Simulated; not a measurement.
A starting guess for HgTe:

```xyz
4
Lattice="3.7577 2.7461 0.0000 -3.7577 2.7461 0.0000 -1.3639 0.0000 8.1157" Properties=species:S:1:pos:R:3 pbc="T T T"
Hg     1.8789     1.3731     0.0000
Hg    -2.5608     1.3731     4.0578
Te    -0.3410     2.2979     2.0289
Te    -1.0229     3.1943     6.0868
```

Task: What pressure and largest force component does PBE in a plane-wave PAW code find here?

Result: -3.7 GPa and 0.33 eV/Å.

Task: Cell and atoms are relaxed under the start's symmetry. What changes?

Result: The volume shrinks by 9.5 % and the energy changes by -219 meV/atom; space group C2/c. Structure at the end of this first relaxation, on a coarse k-mesh:
```xyz
4
Lattice="4.0021 2.5271 -0.9301 -4.0021 2.5271 0.9301 -3.4613 0.0000 8.3013" Properties=species:S:1:pos:R:3 pbc="T T T"
Hg     2.0010     1.2636    -0.4650
Hg    -3.7317     1.2636     4.6157
Te    -0.8653     1.9521     2.0753
Te    -2.5960     3.1022     6.2260
```

A made-up cell: these elements were put on the sites of a structure type; neither database checked (COD, Materials Project) lists it. It is not the phase usual at ambient conditions (space group No. 216). Symmetry was held in the PBE relaxation; its stability against distortions is not shown here. Scalar-relativistic: spin–orbit coupling is off unless named, which matters more the heavier the elements.

Potentials: the later of the program's two PAW sets.
